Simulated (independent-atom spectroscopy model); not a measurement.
**X-ray reflectivity of V / GaN**

Simulated: specular X-ray reflectivity by Parratt recursion with Névot-Croce roughness and Henke factors; no beam divergence or background; θ is the grazing angle of incidence, not 2θ. Photon energy 10000 eV; layers from the top.

```csv
layer,density (g/cm³),thickness (nm),roughness of its top (nm)
V,5.56,2.16,0.51
GaN,6.15,substrate,0.72
```

(θ (°), log₁₀ R): (0.100, -0.02), (0.150, -0.03), (0.200, -0.04), (0.250, -0.07), (0.300, -0.95), (0.350, -1.44), (0.400, -1.79), (0.450, -2.07), (0.500, -2.30), (0.550, -2.51), (0.600, -2.70), (0.650, -2.87), (0.700, -3.02), (0.750, -3.17), (0.800, -3.31), (0.850, -3.44), (0.900, -3.57), (0.950, -3.69), (1.000, -3.82), (1.050, -3.94), (1.100, -4.05), (1.150, -4.17), (1.200, -4.29), (1.250, -4.40), (1.300, -4.52), (1.350, -4.63), (1.400, -4.75), (1.450, -4.86), (1.500, -4.98), (1.550, -5.09), (1.600, -5.21), (1.650, -5.32), (1.700, -5.44), (1.750, -5.55), (1.800, -5.67), (1.850, -5.78), (1.900, -5.90), (1.950, -6.01), (2.000, -6.12), (2.050, -6.24), (2.100, -6.35), (2.150, -6.47), (2.200, -6.59), (2.250, -6.70), (2.300, -6.82), (2.350, -6.94), (2.400, -7.06), (2.450, -7.18), (2.500, -7.30), (2.550, -7.42), (2.600, -7.55), (2.650, -7.67), (2.700, -7.80), (2.750, -7.93), (2.800, -8.06), (2.850, -8.19), (2.900, -8.32), (2.950, -8.45), (3.000, -8.59), (3.050, -8.72)

The reflectivity stays below one half from 0.3° on. Away from its ends the grid shows no minima deeper than 0.02 in log₁₀ R, and log₁₀ R is -8.7 at 3.05°.
